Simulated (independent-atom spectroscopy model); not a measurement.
**Ion backscattering of CaLaFe₂O₆**

Material: CaLaFe₂O₆, density 5.391 g/cm³ (from a DFT-relaxed cell). Simulated ion backscattering from a thin film (Rutherford cross sections with L'Ecuyer screening, mean atomic weights, no energy loss or resonances); ideal resolution, and atoms about as light as the ion give no peak.

Conditions: 2 MeV ⁷Li ions, scattering angle 165°.

```
energy (keV)  assignment  relative intensity  kinematic factor  cross section (b/sr)
         314           O                 8.0            0.1570                 0.127
         998          Ca                11.8            0.4988                  1.13
        1217          Fe                41.0            0.6086                  1.97
        1639          La               100.0            0.8197                  9.59
```

Q: How do the shares of the listed intensity compare with the atomic fractions?

A: La: 62.2 % of the intensity, 10.0 % of the atoms; Fe: 25.5 % of the intensity, 20.0 % of the atoms; Ca: 7.3 % of the intensity, 10.0 % of the atoms; O: 5.0 % of the intensity, 60.0 % of the atoms. The Rutherford cross section grows roughly as Z².
